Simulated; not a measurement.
# Fields on a plane of MoN (space group P6_3/mmc)

```
CELL_PARAMETERS angstrom
      2.81715     0.00000     0.00000
     -1.40858     2.43972     0.00000
      0.00000     0.00000    11.23205
ATOMIC_POSITIONS crystal
  Mo 0.00000 0.00000 0.25000
  Mo 0.00000 0.00000 0.75000
  Mo 0.00000 0.00000 0.50000
  Mo 0.00000 0.00000 0.00000
  N  0.33333 0.66667 0.37106
  N  0.66667 0.33333 0.62894
  N  0.66667 0.33333 0.87106
  N  0.33333 0.66667 0.12894
```

The slice is a (0001) plane (indices of the conventional cell) through the point (0.333, 0.667, 0.371) (fractional), spanned by u = [110] and v = [1 -1 0] in vectors of this cell: u (2.82 Å) and v (4.88 Å, at 90° to u). It covers one period; positions are fractions (u, v).

Atoms on it: N at (0.00, 0.00); N at (0.50, 0.50).

Method: LDA (plane waves to 420 eV, PAW, scalar-relativistic). k mesh 19×19×4. These are valence fields of a PAW run, semicore shells included where kept as valence: close to a nucleus they are smooth pseudo fields. MoN is run without spin polarisation. MoN was relaxed with its symmetry unable to fall. This structure of MoN comes from the Materials Project and wasn't matched to a measured cell, so whether it has been observed is unchecked; the measured ambient cells at hand have space group No. 186.

```
|999999887755442222112222445577889999|
|999999886655332211111122335566889999|
|998888775544221100000011224455778888|
|777766554433221100000011223344556677|
|666655443322110000000000112233445566|
|554444333322110000000000112233334444|
|444433332211110000000000111122333344|
|333333222211111111111111111122223333|
|333322222222222222222222222222222233|
|333333333333333344444433333333333333|
|333333333344445555555555444433333333|
|333333334455666677777766665544333333|
|333333445566778888888888776655443333|
|223333445566889999999999886655443333|
|222233445577889999999999887755443322|
|222233445577889999999999887755443322|
|112222445577889999999999887755442222|
|111122335566889999999999886655332211|
|000011224455778888998888775544221100|
|000011223344556677777766554433221100|
|000000112233445566666655443322110000|
|000000112233334444554444333322110000|
|000000111122333344444433332211110000|
|111111111122223333333333222211111111|
|222222222222222233333322222222222222|
|444433333333333333333333333333333344|
|555555444433333333333333333344445555|
|777766665544333333333333334455666677|
|888888776655443333333333445566778888|
|999999886655443333223333445566889999|
|999999887755443322222233445577889999|
|999999887755443322222233445577889999|
```
Scale: ten equal steps from -0.99 (start of '0') to 0.56 (end of '9'), in the order '0123456789'. Values: log₁₀ of the valence density in e/Å³. The map has 18 points along u (two characters each, u = 0 at the left) and 32 along v (v = 0 in the bottom row). The scale is logarithmic, as a density can span decades between atoms and voids.

```tsv
v \ u	0.00	0.11	0.22	0.33	0.44	0.56	0.67	0.78	0.89
0.88	0.82	0.80	0.63	0.26	0.06	0.06	0.26	0.63	0.80
0.75	0.28	0.23	0.14	0.12	0.14	0.14	0.12	0.14	0.23
0.62	0.21	0.26	0.54	0.77	0.77	0.77	0.77	0.54	0.26
0.50	0.13	0.33	0.75	0.72	x	x	0.72	0.75	0.33
0.38	0.05	0.12	0.46	0.74	0.81	0.81	0.74	0.46	0.12
0.25	0.14	0.13	0.12	0.19	0.27	0.27	0.19	0.12	0.13
0.12	0.76	0.79	0.69	0.37	0.22	0.22	0.37	0.69	0.79
0.00	x	x	0.79	0.57	0.18	0.18	0.57	0.79	x
```

Values: electron localisation function (ELF). Points within 0.4 Å of a nucleus are blanked (x), as the pseudised field means little there.
